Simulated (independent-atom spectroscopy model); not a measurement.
**Microprobe k-ratios of Cs₂MnHgF₆**

Material: Cs₂MnHgF₆, density 5.717 g/cm³ (from a DFT-relaxed cell). k-ratios are calculated against notional pure-element standards by Monte Carlo with 8000 tracks; absorption is included, secondary fluorescence is not, and H to Be give no line. Absorption of lines under 1 keV comes from tables that are poor there, so their k-ratios are uncertain by tens of per cent; lines near an edge of the matrix are ill-defined too.

Beam 25 keV at normal incidence, take-off angle 52.5°.

```
 line  mass share (%)  k-ratio  k / mass fraction  escaping fraction  mean depth (nm)
Cs Lα            41.8    0.371               0.89               0.80              670
Mn Kα             8.6   0.0791               0.91               0.82              640
Hg Mα            31.6    0.251               0.79               0.56              720
 F Kα            17.9   0.0390               0.22               0.10              780
```

Run: 1.1 s of CPU time on 1 thread of Intel(R) Xeon(R) Processor @ 2.60GHz (shared host), peak memory 0.87 GiB. The time includes the standards where they had not yet been cached.
